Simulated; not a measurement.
A run. Input:

Input:
```yaml
crystal:
  lattice:
    - [3.6412611155, 0.0, 0.0]
    - [0.0, 3.6412611155, 0.0]
    - [0.0, 0.0, 8.0628238057]
  atoms:
    - { symbol: Zr, position: [0.0, 0.5, 0.7252576039] }
    - { symbol: Zr, position: [0.5, 0.0, 0.2747423961] }
    - { symbol: Ge, position: [0.5, 0.5, 0.0] }
    - { symbol: Ge, position: [0.0, 0.0, 0.0] }
    - { symbol: S, position: [0.0, 0.5, 0.3784800367] }
    - { symbol: S, position: [0.5, 0.0, 0.6215199633] }
kpoints:
  mp_grid: { grid: [11, 11, 5] }
hamiltonian:
  xc: r2scan
  pseudopotentials: { kind: paw }
scf:
  occupations: { method: gaussian, width: 0.05 }
relax:
  f_tol: 0.01
  max_steps: 60
  cell: { stress_tol: 0.015 }
output: { eigenvalues: true }
```

Output (shortened):

```
Pseudopotential: Zr, paw, valence charge 12
Pseudopotential: Ge, paw, valence charge 14
Pseudopotential: S, paw, valence charge 6
Functional definition: r2SCAN
Crystal: 6 atoms, lattice volume = 106.903 Å³
Basis set: ecut = 500 eV, 2709 PW (Γ), exchange–correlation on 108×108×240 points (64 copies of the dense FFT grid, shifted against one another)
Bands: 39, of which v1, the nominal top of the filled ones, is band 32 counted from 1 (31 counted from 0)
Symmetry: 16 space group operations
Space group: P4/nmm (ITA 129), of the structure as read, at distance tolerance 4.7e-5 Å
k-points: 63 of 605
SCF iter   1: F=—  HF=-18815.227838 eV  |F-HF|=—  |Δ(HF+E_count)|=         —  Δρ=8.77e-3  dr2=1.12e-1  dr2_τ=3.54e-2  ethr=1.77e-3  ⟨swp⟩=6.2  Hψ=10572  notcnv=0
preconditioner: auto → Resta (q_TF=auto, 2.505 Å⁻¹)
SCF iter   2: F=—  HF=-18815.359596 eV  |F-HF|=—  |Δ(HF+E_count)|=   1.32e-1  Δρ=4.35e-3  dr2=1.43e-2  dr2_τ=1.74e-3  ethr=1.76e-4  ⟨swp⟩=2.8  Hψ=5075  notcnv=0  defer=99
SCF iter   3: F=—  HF=-18815.362188 eV  |F-HF|=—  |Δ(HF+E_count)|=   2.59e-3  Δρ=2.00e-3  dr2=2.01e-3  dr2_τ=1.92e-4  ethr=2.24e-5  ⟨swp⟩=2.2  Hψ=4591  notcnv=0  defer=99
SCF iter   4: F=—  HF=-18815.363252 eV  |F-HF|=—  |Δ(HF+E_count)|=   1.06e-3  Δρ=5.68e-4  dr2=2.03e-4  dr2_τ=1.62e-5  ethr=3.14e-6  ⟨swp⟩=2.0  Hψ=3852  notcnv=0  defer=99
SCF iter   5: F=—  HF=-18815.363395 eV  |F-HF|=—  |Δ(HF+E_count)|=   1.43e-4  Δρ=1.04e-4  dr2=1.14e-5  dr2_τ=7.81e-7  ethr=3.17e-7  ⟨swp⟩=2.0  Hψ=4112  notcnv=0  defer=99
SCF iter   6: F=—  HF=-18815.363403 eV  |F-HF|=—  |Δ(HF+E_count)|=   8.67e-6  Δρ=3.58e-5  dr2=1.06e-6  dr2_τ=8.66e-8  ethr=1.79e-8  ⟨swp⟩=2.0  Hψ=3880  notcnv=0  defer=99
SCF iter   7: F=-18815.363404 eV  HF=-18815.363404 eV  |F-HF|=2.48e-8  |Δ(HF+E_count)|=   6.39e-7  Δρ=6.44e-6  dr2=4.40e-8  dr2_τ=2.99e-9  ethr=1.56e-10  ⟨swp⟩=7.9  Hψ=11747  notcnv=0
SCF 1 converged in 7 iterations: F = -18815.363404 eV  dr2 = 4.40e-8
relax step   1: F+E_penalty+E_count = -18815.36340395 eV  Δ(F+E_penalty+E_count) = +0.000e0 eV  max|allowed force component| = 7.821e-3 eV/Å  Δτ_max = 0.0000 Å  P = -0.053 GPa  Ω = 106.903 Å³  (7 SCF iters, dr2 threshold 1.00e-7 eV, accepted)
Crystal: 6 atoms, lattice volume = 106.825 Å³
iter 1 solved again at ethr=2.08e-8 eV; its pass at ethr=3.10e-3 eV (dr2=1.33e-5 eV) is discarded
SCF iter   1: F=—  HF=-18815.363378 eV  |F-HF|=—  |Δ(HF+E_count)|=         —  Δρ=1.10e-4  dr2=1.31e-5  dr2_τ=6.68e-5  ethr=2.08e-8  ⟨swp⟩=2.3  Hψ=11418  notcnv=0
preconditioner: auto → Resta (q_TF=auto, 2.505 Å⁻¹)
SCF iter   2: F=—  HF=-18815.363427 eV  |F-HF|=—  |Δ(HF+E_count)|=   4.91e-5  Δρ=6.25e-5  dr2=3.66e-6  dr2_τ=1.70e-7  ethr=2.05e-8  ⟨swp⟩=2.0  Hψ=4476  notcnv=0
SCF iter   3: F=—  HF=-18815.363428 eV  |F-HF|=—  |Δ(HF+E_count)|=   4.89e-7  Δρ=2.39e-5  dr2=6.35e-7  dr2_τ=5.41e-8  ethr=5.72e-9  ⟨swp⟩=2.0  Hψ=3088  notcnv=0
SCF iter   4: F=—  HF=-18815.363428 eV  |F-HF|=—  |Δ(HF+E_count)|=   1.22e-7  Δρ=5.64e-6  dr2=3.38e-8  dr2_τ=1.63e-9  ethr=9.92e-10  ⟨swp⟩=3.0  Hψ=4461  notcnv=0
SCF iter   5: F=-18815.363428 eV  HF=-18815.363428 eV  |F-HF|=1.41e-9  |Δ(HF+E_count)|=   1.06e-8  Δρ=2.77e-6  dr2=9.42e-9  dr2_τ=2.48e-10  ethr=2.19e-11  ⟨swp⟩=4.0  Hψ=7633  notcnv=0
SCF 2 converged in 5 iterations: F = -18815.363428 eV  dr2 = 9.42e-9
relax step   2: F+E_penalty+E_count = -18815.36342806 eV  Δ(F+E_penalty+E_count) = -2.411e-5 eV  max|allowed force component| = 1.281e-2 eV/Å  Δτ_max = 0.0021 Å  P = +0.048 GPa  Ω = 106.825 Å³  energy of the carried Pulay correction = +3.088e-5 eV  (5 SCF …
Crystal: 6 atoms, lattice volume = 106.857 Å³
iter 1 solved again at ethr=5.94e-9 eV; its pass at ethr=3.10e-3 eV (dr2=3.80e-6 eV) is discarded
SCF iter   1: F=—  HF=-18815.363424 eV  |F-HF|=—  |Δ(HF+E_count)|=         —  Δρ=7.13e-5  dr2=3.51e-6  dr2_τ=2.49e-5  ethr=5.94e-9  ⟨swp⟩=2.3  Hψ=11403  notcnv=0
preconditioner: auto → Resta (q_TF=auto, 2.505 Å⁻¹)
SCF iter   2: F=—  HF=-18815.363440 eV  |F-HF|=—  |Δ(HF+E_count)|=   1.59e-5  Δρ=4.09e-5  dr2=1.17e-6  dr2_τ=3.05e-8  ethr=5.48e-9  ⟨swp⟩=2.0  Hψ=4476  notcnv=0
SCF iter   3: F=—  HF=-18815.363440 eV  |F-HF|=—  |Δ(HF+E_count)|=   2.63e-7  Δρ=1.31e-5  dr2=2.10e-7  dr2_τ=2.06e-8  ethr=1.83e-9  ⟨swp⟩=2.0  Hψ=3329  notcnv=0
SCF iter   4: F=—  HF=-18815.363440 eV  |F-HF|=—  |Δ(HF+E_count)|=   3.07e-8  Δρ=3.44e-6  dr2=1.24e-8  dr2_τ=6.06e-10  ethr=3.27e-10  ⟨swp⟩=3.0  Hψ=4353  notcnv=0
SCF iter   5: F=—  HF=-18815.363440 eV  |F-HF|=—  |Δ(HF+E_count)|=   7.42e-9  Δρ=1.62e-6  dr2=3.35e-9  dr2_τ=7.30e-11  ethr=1.93e-11  ⟨swp⟩=2.0  Hψ=3966  notcnv=0
SCF iter   6: F=—  HF=-18815.363440 eV  |F-HF|=—  |Δ(HF+E_count)|=  7.71e-10  Δρ=6.48e-7  dr2=3.29e-10  dr2_τ=2.49e-11  ethr=5.23e-12  ⟨swp⟩=2.0  Hψ=3969  notcnv=0
SCF iter   7: F=—  HF=-18815.363440 eV  |F-HF|=—  |Δ(HF+E_count)|=  3.13e-10  Δρ=1.14e-7  dr2=1.32e-11  dr2_τ=7.11e-13  ethr=1.00e-12  ⟨swp⟩=3.0  Hψ=4373  notcnv=0
SCF iter   8: F=-18815.363440 eV  HF=-18815.363440 eV  |F-HF|=3.64e-12  |Δ(HF+E_count)|=    0.00e0  Δρ=4.04e-8  dr2=2.56e-12  dr2_τ=1.09e-13  ethr=1.00e-12  ⟨swp⟩=5.1  Hψ=9518  notcnv=0
SCF 3 converged in 8 iterations: F = -18815.363440 eV  dr2 = 2.56e-12
relax step   3: F+E_penalty+E_count = -18815.36344043 eV  Δ(F+E_penalty+E_count) = -3.648e-5 eV  max|allowed force component| = 2.069e-3 eV/Å  Δτ_max = 0.0006 Å  P = +0.004 GPa  Ω = 106.857 Å³  energy of the carried Pulay correction = +1.807e-5 eV  (8 SCF iters, accepted)
Crystal: 6 atoms, lattice volume = 106.857 Å³
iter 1 solved again at ethr=1.34e-8 eV; its pass at ethr=3.10e-3 eV (dr2=8.60e-6 eV) is discarded
SCF iter   1: F=—  HF=-18815.363425 eV  |F-HF|=—  |Δ(HF+E_count)|=         —  Δρ=1.31e-6  dr2=2.21e-10  dr2_τ=1.26e-9  ethr=1.34e-8  ⟨swp⟩=3.2  Hψ=17762  notcnv=0
preconditioner: auto → Resta (q_TF=auto, 2.505 Å⁻¹)
SCF iter   2: F=—  HF=-18815.363424 eV  |F-HF|=—  |Δ(HF+E_count)|=   7.48e-7  Δρ=4.60e-7  dr2=3.13e-11  dr2_τ=7.79e-11  ethr=1.00e-12  ⟨swp⟩=3.2  Hψ=6506  notcnv=0
SCF iter   3: F=—  HF=-18815.363424 eV  |F-HF|=—  |Δ(HF+E_count)|=  7.28e-11  Δρ=1.98e-7  dr2=6.06e-12  dr2_τ=9.16e-12  ethr=1.00e-12  ⟨swp⟩=7.6  Hψ=11433  notcnv=0
SCF iter   4: F=-18815.363424 eV  HF=-18815.363424 eV  |F-HF|=3.64e-12  |Δ(HF+E_count)|=  1.46e-11  Δρ=1.98e-8  dr2=2.99e-13  dr2_τ=1.29e-13  ethr=1.00e-12  ⟨swp⟩=5.0  Hψ=9326  notcnv=0
SCF 4 converged in 4 iterations: F = -18815.363424 eV  dr2 = 2.99e-13
relax step   4: F+E_penalty+E_count = -18815.36342375 eV  Δ(F+E_penalty+E_count) = +1.668e-5 eV  max|allowed force component| = 2.069e-3 eV/Å  Δτ_max = 0.0000 Å  P = +0.004 GPa  Ω = 106.857 Å³  stress off target by 7.55e-3 GPa  SCF on the basis re-selected at …
basis re-selected at this cell: Δ(F+E_penalty+E_count) = +1.668e-5 eV, ΔP =  0.000 GPa vs the last step
the relaxation is at rest under the 16 symmetry operations that the run kept from its start: a minimum is not shown …
SCF converged after 4 iterations
Stability not checked: this state was not tested for a lower state beside it, because too few of the mixer's solves of this state at the end of the SCF gave a …
Free energy (F): -18815.363424 eV
Harris-Foulkes:  -18815.363424 eV  (|F-HF|=3.64e-12)
Internal energy: -18815.362159 eV  (E = F + TS)
E sigma→0 (E₀):  -18815.362792 eV
Entropy (-TS):   -0.001264 eV (-0.211 meV/atom)
Fermi energy:    13.491029 eV
--- Per-component energies (eV) ---
  E_band       = -371.740297
  E_kinetic    = 1106.110615
  E_local      = -6790.600376  (includes V_loc(G=0)·N_el)
  E_nonlocal   = 1053.323513
  E_hartree    = 2897.023993
  E_xc         = -638.531682
  E_vxc        = -753.442571  (∫ρ·V_xc dr)
  E_paw        = -11228.269722  (= ΣΔE_a)
  E_vpaw       = -822.005416  (= ΣTr[D̂ρ^β])
  E_aug_tail   = 0.000053  (compensation charges beyond the density's cutoff)
  E_vtau       = 40.825870  (kinetic-family band-sum trace: ∫τ·v_τ [+ j·A + Jᵃ·Aᵃ] dr)
  E_ewald      = -5211.698006
  E_core_change = -2.720548  (= ΣΔE_core)
  E_smearing   = -0.001264  (= −TS)
  E_closure    =  0.000000  (closes the sum)
  Σ components = -18815.363424   (vs F -18815.363424, Δ=0.00e0)
  [band-id]    e_kinetic+e_local+e_nonlocal+2·e_hartree+e_vxc+e_vpaw+e_augmentation_tail+e_vtau = -371.740325   (vs E_band -371.740297, Δ=-2.79e-5)
--- Forces (eV/Å), atoms counted from 1 ---
  atom   1  Zr     0.00000000     0.00000000     0.00106080
  atom   2  Zr     0.00000000     0.00000000    -0.00106080
  atom   3  Ge     0.00000000     0.00000000     0.00000000
  atom   4  Ge     0.00000000     0.00000000     0.00000000
  atom   5  S      0.00000000     0.00000000    -0.00206906
  atom   6  S      0.00000000     0.00000000     0.00206906
  max |Σ_I F_I| component: 5.20e-18 eV/Å
--- Stress (GPa, compression-positive) ---
        0.002501       0.000000       0.000000
        0.000000       0.002501       0.000000
        0.000000       0.000000       0.007547
  P = ⅓ Tr σ = 0.0042 GPa (0.042 kbar)
--- Band table (eV; the first three rows and the last of 63) ---
  k-point 0: bands = ["-38.1823", "-38.1805", "-15.5628", "-15.5093", "-15.4599", "-15.4599", "-15.4566", "-15.4566", "-12.0948", "-11.9600", "-11.8345", "-11.7984", "-11.7984", "-11.6973", "-11.6813", "-11.6813", "-11.6362", "-11.5809", "-2.1546", "-0.7330", …
  k-point 1: bands = ["-38.1822", "-38.1806", "-15.5593", "-15.5129", "-15.4608", "-15.4608", "-15.4557", "-15.4557", "-12.0948", "-11.9600", "-11.8345", "-11.7984", "-11.7984", "-11.6973", "-11.6813", "-11.6813", "-11.6362", "-11.5809", "-2.1214", "-0.8044", …
  k-point 2: bands = ["-38.1820", "-38.1808", "-15.5523", "-15.5200", "-15.4619", "-15.4619", "-15.4547", "-15.4547", "-12.0948", "-11.9601", "-11.8345", "-11.7984", "-11.7984", "-11.6973", "-11.6813", "-11.6813", "-11.6362", "-11.5809", "-2.0613", "-0.9209", …
  k-point 62: bands = ["-38.1606", "-38.1606", "-15.6118", "-15.6108", "-15.6065", "-15.6053", "-15.4939", "-15.4933", "-11.9498", "-11.9411", "-11.8114", "-11.8092", "-11.8068", "-11.8015", "-11.6732", "-11.6708", "-11.6368", "-11.6311", "-0.7884", …
--- Relaxed structure (3 steps of the walk, 2 accepted, 1 SCFs on fresh bases) ---
  F+E_penalty+E_count = -18815.36342375 eV   max|allowed force component| = 2.069e-3 eV/Å   (the final SCF, on the basis selected at the relaxed cell)
  cell:  # Å, volume = 106.8570 Å³
    - [3.640303380326065, 0.0, 0.0]
    - [0.0, 3.640303380326065, 0.0]
    - [0.0, 0.0, 8.063580077885637]
  atoms:
    - { symbol: Zr, position: [0.0, 0.49999999999999994, 0.7252814239717615] }
    - { symbol: Zr, position: [0.49999999999999994, 0.0, 0.2747185760282385] }
    - { symbol: Ge, position: [0.49999999999999994, 0.49999999999999994, 0.0] }
    - { symbol: Ge, position: [0.0, 0.0, 0.0] }
    - { symbol: S, position: [0.0, 0.49999999999999994, 0.3784117612798069] }
    - { symbol: S, position: [0.49999999999999994, 0.0, 0.6215882387201931] }
```

Cost: roughly 120 core-seconds on shared cores.

The workflow started from a Materials Project entry (that database holds measured and hypothetical structures alike); the Crystallography Open Database files this formula in space group No. 129, but the cells were not matched. Its standing as an ambient phase is unchecked. Symmetry was held in the r²SCAN relaxation; whether a distortion lowers the energy is not shown. The run is not spin-polarised. Scalar-relativistic: spin–orbit coupling is off unless named, which matters more the heavier the elements.

Potentials: the later of the program's two PAW sets.

The program is a plane-wave DFT code.
